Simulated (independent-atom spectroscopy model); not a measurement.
# Ion backscattering of NaSr₂IO₆

Material: NaSr₂IO₆, density 5.159 g/cm³ (from a DFT-relaxed cell). Calculated for a thin film: kinematic factor at the mean atomic weight, Rutherford cross section in the laboratory frame with L'Ecuyer screening, area = atoms × cross section. Energy loss, isotope splitting and nuclear resonances are left out, resolution is ideal, and atoms about as light as the ion give no peak.

Input settings:

```yaml
task: "rbs"
elements: ["Na", "Sr", "I", "O"]
counts: [1, 2, 1, 6]
density: 5.159   # g/cm^3
ion: "Li"
ion_energy: 3.0   # MeV
scattering_angle: 170   # deg
```

Conditions: 3 MeV ⁷Li ions, scattering angle 170°.

```tsv
energy (keV)	assignment	relative intensity	kinematic factor	cross section (b/sr)
463	O	8.9	0.1544	0.0552
858	Na	3.5	0.2860	0.131
2182	Sr	100.0	0.7272	1.86
2408	I	97.6	0.8028	3.64
```

**Question.** How do the shares of the listed intensity compare with the atomic fractions?

**Answer.** Sr: 47.6 % of the intensity, 20.0 % of the atoms; I: 46.5 % of the intensity, 10.0 % of the atoms; O: 4.2 % of the intensity, 60.0 % of the atoms; Na: 1.7 % of the intensity, 10.0 % of the atoms. The Rutherford cross section grows roughly as Z².
